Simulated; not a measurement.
## ⁶³Cu fingerprints of the forms of Li2CuPO4

Method: Kohn–Sham DFT, PBE, plane waves and PAW, scalar-relativistic, 420 eV cutoff. Q(⁶³Cu) = -220.0 mb, I = 3/2. The cells come from the Materials Project (computed, not necessarily observed phases), with the atoms as given. Forces reach 0.4 eV/Å in them. Spin–orbit coupling is left out.

**Question.** Rank the structures by their largest ⁶³Cu |C_Q|, smallest first.
A. P3_121, 24 atoms in the cell run; Cu site: 2 O at 1.96 Å, angle 142°; also 4 O at 2.69–2.88 Å
B. Pm, 16 atoms in the cell run; Cu site: 4 O at 2.04–2.14 Å; also 1 O at 3.02 Å

**Answer.** B (18.5 MHz), A (25.7 MHz).

Run times: of two timed runs behind this (inputs of 16 to 24 atoms), the shorter needed 69 s of wall time and the longer 78 s, on one thread of Arm Neoverse V1 or Arm Neoverse V2. The hosts were shared, and the program was a development build.
